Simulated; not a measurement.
IrRh:
```
IrRh
1.0
    1.34568     0.77693     4.38967
   -1.34568     0.77693     4.38967
    0.00000    -1.55386     4.38967
Ir Rh
1 1
Cartesian
  0.00000   0.00000   0.00000
  0.00000   0.00000   6.58450
```

Relaxed with PBEsol. Special points in fractions of this cell's reciprocal vectors: Γ (0.000, 0.000, 0.000); T (0.500, 0.500, 0.500); H2 (0.812, 0.188, 0.500); H0 (0.500, -0.188, 0.188); L (0.500, 0.000, 0.000); S0 (0.344, -0.344, 0.000); S2 (0.656, 0.000, 0.344); F (0.500, 0.000, 0.500).

Task: List the band energies nearest the Fermi level at these points for DFT-PBEsol with PAW potentials.

Result: In eV from the Fermi level; about four levels below and three above (degenerate sets whole), none deeper than 8.9 eV; … stands for higher levels left out; points with the same levels are listed once.

| k | below | above |
|---|---|---|
| Γ | -3.41 -3.41 -1.11 -1.11 -0.09 | 0.80 0.80 … |
| T | -1.13 -1.13 -0.69 -0.69 | … |
| H2 | -3.61 -3.20 -1.63 -1.57 | 0.28 0.60 6.05 |
| L | -3.22 -3.12 -1.87 -1.67 | 0.50 1.38 3.62 |
| S0 | -3.81 -3.16 -1.79 -1.28 | 0.07 0.56 5.84 |
| F | -6.61 -3.63 -3.59 -0.12 | 0.45 0.66 0.89 |

Space group R-3m. The workflow started from a Materials Project entry (that database holds measured and hypothetical structures alike); the Crystallography Open Database copy checked does not list it. With Ir and Rh taken as one species the cell has the higher symmetry Fm-3m, so it may be an ordered model of a mixed-site phase. Whether it is the stable phase at ambient conditions was not checked. Symmetry was held in the PBEsol relaxation; of distortions, only those at the zone centre were tested. The run is not spin-polarised. Spin–orbit coupling is left out wherever it is not named.

Potentials: the later of the program's two PAW sets.
